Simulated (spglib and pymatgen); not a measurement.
Film: TiSi, Pnma (No. 62), a = 6.5122 Å, b = 3.6317 Å, c = 4.9935 Å, α = β = γ = 90.00°.

Substrate: InP, F-43m (No. 216), a = b = c = 5.9039 Å, α = β = γ = 90.00°; face (110).

Q: How well do low-index faces of TiSi match InP (110)? Give a small common cell within about 3 % in length and 1 % in angle.

A: Several could match; the one computed here: lattice matching after Zur and McGill, cells up to 250 Å², about 3 % in length and 1 % in angle, strain as put on the film; geometry alone, chemistry at the interface ignored.

| film face | film meshes | substrate meshes | area (Å²) | side 1 (Å) | side 2 (Å) | angle (°) | strain 1 (%) | strain 2 (%) |
|---|---|---|---|---|---|---|---|---|
| (100) | 4 | 3 | 73.9 | 7.23 | 10.23 | 90.0 | -0.4 | +2.4 |
| (010) | none | – | – | – | – | – | – | – |
| (001) | none | – | – | – | – | – | – | – |
| (110) | none | – | – | – | – | – | – | – |

InP: Structure: Materials Project mp-20351, relaxed with DFT.

Coordinates from mp-7092 of the Materials Project (computed, not measured). Worked out with spglib and pymatgen to 0.01 Å.
